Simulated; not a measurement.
# Energy ranking of ZnO4 structures

Method: DFT PBE, scalar-relativistic, plane waves, PAW. All cells share a 420 eV cutoff and Γ-centred k meshes spaced at most about 0.3 Å⁻¹ (about 0.25 or finer for metals, 2π included). Spin is collinear in cells that carry moments; the others ran without spin or lost their moments.

Formation energies are uncorrected and refer to the elements' standard structures at the same level (O₂ as a molecule).

All energies are static (0 K, no zero-point motion). Larger cells and other orderings weren't all tried, so the list isn't exhaustive. Weakly bound directions are ill-defined at this level, which has no dispersion term (P2_1/c, P4_2/mnm, P-3m1), and this can change margins and order among such cells. A magnetic state wasn't ruled out in cells without spin, among them Fdd2, P4_2/mnm. Another magnetic order may lie lower.

Invented guesses were relaxed alike, and ends that match in structure, energy and magnetic state were merged. ΔE counts from the first row. Coordination counts O atoms around Zn (those within 1.25 times the shortest such distance or 1.15 times the sum of covalent radii, 1.27 where that leaves under three). The ends were matched against large subsets of the Crystallography Open Database and the Materials Project, so a missing match doesn't prove that a structure is unreported.

| # | reached from | type and space group | atoms | Å³/atom | coordination | ΔE (meV/atom) | gap on mesh (eV) | moments | in databases |
| --- | --- | --- | --- | --- | --- | --- | --- | --- | --- |
| 1 | a cell proposed by chemical analogy | P2_1/c (No. 14) | 10 | 13.8 | Zn 4 | 0 | 0.00 | parallel, 0.5 μB | no match |
| 2 | PdF4 type (Fdd2) | Fdd2 (No. 43) | 10 | 10.6 | Zn 6 | 91 | 0.00 | none | no match |
| 3 | a cell proposed by chemical analogy | P4_2/mnm (No. 136) | 10 | 12.7 | Zn 4 | 187 | 0.00 | none | no match |
| 4 | ordered vacancies on the cation sites of cadmium iodide | P-3m1 (No. 164) | 5 | 12.9 | Zn 6 | 1140 | 0.00 | parallel, 1.4 μB | no match |

The lowest: Space group P2_1/c (No. 14), monoclinic, a = 6.134 Å, b = 4.843 Å, c = 4.831 Å, β = 106.5°. Around Zn lie 4 O at 1.99–2.00 Å; O on its first site has 1 O at 1.46 Å and 2 Zn at 1.99–2.00 Å; O on its second site has 1 O at 1.23 Å. Its energy over the elements is −0.31 eV/atom. Whether it is stable depends on the other phases of the system, which aren't compared here. An observed structure of this formula, if there is one, may be missing.

```cif
data_structure
_symmetry_space_group_name_H-M 'P 1'
_symmetry_Int_Tables_number 1
_cell_length_a 6.1343
_cell_length_b 4.8429
_cell_length_c 4.8306
_cell_angle_alpha 90.000
_cell_angle_beta 106.466
_cell_angle_gamma 90.000
_cell_volume 137.62
loop_
_atom_site_label
_atom_site_type_symbol
_atom_site_fract_x
_atom_site_fract_y
_atom_site_fract_z
_atom_site_occupancy
Zn1 Zn 0.00000 0.50000 0.50000 1
Zn2 Zn 0.00000 0.00000 0.00000 1
O1 O 0.03262 0.89770 0.40884 1
O2 O 0.96738 0.10229 0.59116 1
O3 O 0.96738 0.39770 0.09116 1
O4 O 0.03262 0.60230 0.90884 1
O5 O 0.44742 0.07270 0.06381 1
O6 O 0.55258 0.92730 0.93619 1
O7 O 0.55258 0.57270 0.43619 1
O8 O 0.44742 0.42730 0.56381 1
```

The second: Space group Fdd2 (No. 43), orthorhombic, a = 9.201 Å, b = 11.294 Å, c = 4.068 Å. Zn is surrounded by 4 O at 2.07–2.10 Å and 2 O at 2.28 Å; around O on its first site lie 1 O at 1.32 Å and 1 Zn at 2.07 Å; O on its second site has 1 O at 1.32 Å, 1 Zn at 2.10 Å and 1 Zn at 2.28 Å. Counting O atoms around Zn, the first has Zn 4 and the second has Zn 6. The first and the second both hold O–O pairs. Cells relaxed within their symmetry can be saddle points. Some structure types and database cells were kept out of the candidates from the start, so a known form may be missing.
